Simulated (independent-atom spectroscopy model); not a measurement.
## X-ray reflectivity of AlAs / SrTiO₃

Model calculation of the specular X-ray reflectivity by Parratt recursion with Névot-Croce roughness and Henke factors; no beam divergence or background; θ is the grazing angle of incidence, not 2θ. Photon energy 8047.8 eV; layers from the top.

```
 layer  density (g/cm³)  thickness (nm)  roughness of its top (nm)
  AlAs             3.53            28.8                       0.85
SrTiO₃             5.12       substrate                        0.9
```

```
θ (°)  log₁₀ R
 0.08    -0.01
 0.11    -0.01
 0.14    -0.02
 0.17    -0.02
  0.2    -0.03
 0.23    -0.05
 0.26    -0.13
 0.29    -0.48
 0.32    -0.61
 0.35    -2.92
 0.38    -1.36
 0.41    -1.46
 0.44    -2.12
 0.47    -2.87
  0.5    -2.15
 0.53    -2.11
 0.56    -2.49
 0.59    -3.37
 0.62    -2.98
 0.65    -2.67
 0.68    -2.77
 0.71    -3.26
 0.74    -3.93
 0.77    -3.37
  0.8    -3.18
 0.83    -3.34
 0.86    -3.88
 0.89    -4.32
 0.92    -3.80
 0.95    -3.66
 0.98    -3.85
 1.01    -4.40
 1.04    -4.72
 1.07    -4.24
  1.1    -4.12
 1.13    -4.33
 1.16    -4.88
 1.19    -5.14
 1.22    -4.69
 1.25    -4.58
 1.28    -4.79
 1.31    -5.33
 1.34    -5.57
 1.37    -5.15
  1.4    -5.05
 1.43    -5.25
 1.46    -5.76
 1.49    -6.03
 1.52    -5.63
 1.55    -5.52
```

The reflectivity stays below one half from 0.29° on. Away from its ends the grid shows 9 minima deeper than 0.02 in log₁₀ R, and log₁₀ R is -5.5 at 1.55°.
